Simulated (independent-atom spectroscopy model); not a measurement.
# K₃Mo₂Cl₉: ion backscattering

Material: K₃Mo₂Cl₉, density 2.8 g/cm³ (from a DFT-relaxed cell). Calculated for a thin film: kinematic factor at the mean atomic weight, Rutherford cross section in the laboratory frame with L'Ecuyer screening, area = atoms × cross section. Energy loss, isotope splitting and nuclear resonances are left out, resolution is ideal, and atoms about as light as the ion give no peak.

Input settings:

```yaml
task: "rbs"
elements: ["K", "Mo", "Cl"]
counts: [3, 2, 9]
density: 2.8   # g/cm^3
ion: "Li"
ion_energy: 2.0   # MeV
scattering_angle: 170   # deg
```

Conditions: 2 MeV ⁷Li ions, scattering angle 170°.

| energy (keV) | assignment | relative intensity | kinematic factor | cross section (b/sr) |
| --- | --- | --- | --- | --- |
| 902 | Cl | 69.4 | 0.4510 | 0.788 |
| 973 | K | 29.3 | 0.4867 | 0.998 |
| 1495 | Mo | 100.0 | 0.7477 | 5.11 |
